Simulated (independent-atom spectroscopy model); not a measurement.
Simulated ion backscattering from a thin film (Rutherford cross sections with L'Ecuyer screening, mean atomic weights, no energy loss or resonances); ideal resolution, and atoms about as light as the ion give no peak. Conditions: 2 MeV ⁴He ions, scattering angle 150°.

Problem. Which composition gives this spectrum?

```
energy (keV)  relative intensity
         770                 3.8
        1310                 2.7
        1581                 7.9
        1796                30.6
        1841               100.0
```

In this model the signal per atom, relative to the largest, is 0.0109 for the peak at 770, 0.0538 for the peak at 1310, 0.159 for the peak at 1581, 0.612 for the peak at 1796, 1.00 for the peak at 1841.

A. La₂Ta₂CuClO₇
B. La₂Ta₂CuClO₉
C. La₂Ta₃CuClO₉
D. LaTa₂CuClO₇

Solution. D. Assignments: 770 O, 1310 Cl, 1581 Cu, 1796 La, 1841 Ta. Intensity over signal per atom gives O 3.8/0.0109 ≈ 350, Cl 2.7/0.0538 ≈ 50, Cu 7.9/0.159 ≈ 50, La 30.6/0.612 ≈ 50, Ta 100.0/1.00 ≈ 100, in the ratio 7 : 1 : 1 : 1 : 2.
